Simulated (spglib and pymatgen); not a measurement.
Space group Pm-3m (No. 221); a = b = c = 5.235 Å, α = β = γ = 90.00°

| atom | site | symmetry | x | y | z |
|---|---|---|---|---|---|
| Sr | 3c | 4/mm.m | 0.0000 | 0.5000 | 0.5000 |
| Bi | 1a | m-3m | 0.0000 | 0.0000 | 0.0000 |
| N | 1b | m-3m | 0.5000 | 0.5000 | 0.5000 |

Question: How many optical modes are there at Γ, of which symmetry, and which show in IR and Raman spectra?

Answer: Point group m-3m, 5 atoms in the primitive cell, 15 modes. Γ = 4T1u + T2u. Acoustic: T1u. IR active: 3T1u. Raman active: none. Silent: T2u. (Labels as in phonopy's character tables, standard setting.)

Question: Which tensor components does the point group allow?

Answer: 
| Quantity | Value |
|---|---|
| Point group | m-3m |
| Centre of inversion | yes |
| Chiral (Sohncke) group | no |
| Spontaneous polarisation | forbidden |
| Dielectric tensor | 1 independent; non-zero ε11, ε22, ε33 |
| Piezoelectric tensor | all zero |
| Elastic tensor | 3 independent; non-zero C11, C12, C13, C22, C23, C33, C44, C55, C66 |

(Cartesian frame: a along x, b in the xy plane; Voigt indices.)

Coordinates from mp-570008 of the Materials Project (computed, not measured). By spglib and pymatgen, symprec 0.01 Å.
